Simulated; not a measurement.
## Property card for two-dimensional Mo$_{2}$CO$_{2}$

Mo$_{2}$CO$_{2}$:
```
CELL_PARAMETERS angstrom
      2.87697     0.00000     0.00000
     -1.43849     2.49153     0.00000
      0.00000     0.00000    37.00000
ATOMIC_POSITIONS crystal
  O  0.00000 0.00000 0.43002
  Mo 0.66667 0.33333 0.46289
  C  0.00000 0.00000 0.50000
  Mo 0.33333 0.66667 0.53711
  O  0.00000 0.00000 0.56998
```
Free-standing layer in the xy plane with vacuum along z and no interaction between images.

Method: PBE (plane waves, PAW). Lattice and atoms are relaxed at this level; other levels are named.

**Structure**

```json
{
  "In-plane lattice": "a = 2.877 Å",
  "distance_between_the_outermost_nuclei": "5.18 Å"
}
```

**Electronic structure**

```json
{
 "electronic_character": "metallic",
 "work_function": "7.34 eV",
 "Gap with spin–orbit coupling": "none"
}
```

**Phonons**

```json
{
  "highest_zone_centre_frequency": "22.38 THz",
  "Dynamical stability at Γ": "no clearly imaginary mode"
}
```

Space group P-3m1 (M2XT2 MXene (hcp sites)-type). The layer was typed in or built on a layer type; whether it exists free-standing was not checked. Symmetry was held in the PBE relaxation. The run is not spin-polarised. No Hubbard U is applied. As this level gives no gap, phonon frequencies hold no LO–TO term and depend on the k-mesh and smearing (Fermi–Dirac, 0.1 eV here). Scalar-relativistic: spin–orbit coupling is off unless named, which matters more the heavier the elements.

Potentials: the later of the program's two PAW sets.
